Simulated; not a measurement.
**SnBi₄Te: a first pass over candidate cells**

Computed with an electronic-structure code, DFT PBE, scalar-relativistic, plane waves, PAW. Each cell gets a short relaxation within its symmetry: 420 eV, a coarse mesh through Γ, smearing of 0.2 eV, at most 16 steps to 0.08 eV/Å and 0.8 GPa. No spin polarisation. Energies are free energies per atom, good to about 0.1 eV/atom between metallic cells, end volumes are rough, and groups of ends are read at 0.1 Å.

The candidates are structure types from databases with the species swapped, cells proposed by chemical analogy and random cells on Wyckoff sites, with guessed sizes.

```tsv
#	made from	sites	V start (Å³/atom)
1	random sites (F-43m)	Sn 4a; Bi 16e; Te 4d	30.7
2	CeYNi4 cell (F-43m)	Sn 4a; Bi 16e; Te 4c	30.5
3	RbAlF4 cell (P4/mmm)	Sn 1a; Bi 2f, 2g; Te 1d	25.2
4	random sites (F-43m)	Sn 4a; Bi 16e; Te 4b	32.6
5	random sites (P4/mmm)	Sn 1a; Bi 4i; Te 1b	37.9
6	AlTlF4 cell (P4/mmm)	Sn 1d; Bi 2g, 2f; Te 1a	27.5
7	NdGaCo4 cell (P-6m2)	Sn 1a; Bi 1c, 3k; Te 1e	31.1
8	random sites (P6/mmm)	Sn 1a; Bi 4h; Te 1b	32.6
9	Ta4SeS cell (P4mm)	Sn 1a; Bi 1b, 1a, 1b, 1a; Te 1b	29.1
10	random sites (R-3m)	Sn 3a; Bi 6c, 6c; Te 3b	36.6
11	proposed by analogy (P3m1)	Sn 1b; Bi 1a, 1b, 1c, 1a; Te 1c	31.6
12	random sites (P4/mmm)	Sn 1a; Bi 2h, 2e; Te 1c	31.0
13	HfZrB4 cell (Pmmm)	Sn 1d; Bi 2r, 2t; Te 1a	27.9
14	NdCu4Pd cell (R3m)	Sn 3a; Bi 9b, 3a; Te 3a	30.8
15	GdInPt4 cell (F-43m)	Sn 4c; Bi 16e; Te 4a	29.2
16	TiVB4 cell (P6/mmm)	Sn 1b; Bi 4h; Te 1a	25.8
17	random sites (P4/mmm)	Sn 1b; Bi 4k; Te 1d	30.7
18	proposed by analogy (P-3m1)	Sn 1a; Bi 2d, 2d; Te 1b	31.0
19	proposed by analogy (P4/nmm)	Sn 2c; Bi 2c, 2c, 2c, 2c; Te 2c	31.0
20	proposed by analogy (P4/mmm)	Sn 1a; Bi 2h, 2g; Te 1c	31.0
21	random sites (F-43m)	Sn 4c; Bi 16e; Te 4b	31.0
22	proposed by analogy (F-43m)	Sn 4a; Bi 16e; Te 4d	29.9
```

Question: What does the screen give?

Answer: The lowest end has space group P3m1 (No. 156) and 35.6 Å³/atom; only candidate 11 reaches it. The lowest start before relaxing, candidate 19, ends close behind. 4 other ends lie within 0.1 eV/atom of it, so the top isn't resolved yet.

```csv
#,E start (eV/atom),E end (eV/atom),end group,V end (Å³/atom),finished,same end as
11,0.08,0.00,P3m1,35.6,yes,-
19,0.08,0.02,P4/nmm,34.5,yes,-
20,0.15,0.06,P4/mmm,34.2,yes,-
18,0.16,0.09,P-3m1,34.6,yes,-
13,1.73,0.09,Pmmm,30.1,stopped early,-
10,4.57,0.12,R-3m,32.5,yes,-
9,0.38,0.16,P4mm,31.3,yes,-
16,1.85,0.22,P6/mmm,31.4,yes,-
8,0.33,0.22,P6/mmm,31.4,yes,16
5,0.33,0.24,P4/mmm,35.6,yes,-
7,0.53,0.26,P-6m2,33.7,yes,-
14,0.48,0.31,R3m,34.5,yes,-
12,2.05,0.34,P4/mmm,39.3,yes,-
2,0.46,0.42,F-43m,33.6,yes,-
22,0.48,0.42,F-43m,33.6,yes,2
15,0.51,0.42,F-43m,33.7,yes,2
21,1.25,0.42,F-43m,33.1,yes,2
17,5.43,0.57,P4/mmm,41.1,yes,-
4,2.75,0.76,F-43m,58.7,yes,-
1,4.33,0.80,F-43m,60.4,yes,-
3,5.36,0.96,P4/mmm,48.4,yes,-
6,4.64,1.06,P4/mmm,50.4,yes,-
```

Energies count from the lowest end; groups are read at 0.1 Å. Cells stopped early, at the step cap or the time limit, are upper bounds. Ends are matched loosely, so a merged end can be a slightly distorted copy, and ends listed apart can be strained forms of one structure.

Spin–orbit coupling, which can matter for Bi and Te, is left out. The runs shown took about 33 CPU minutes on Intel(R) Xeon(R) Platinum 8259CL CPU @ 2.50GHz (Skylake/Cascade Lake), a shared host. Some structure types and database cells were kept out of the candidates from the start, so a known form may be missing.
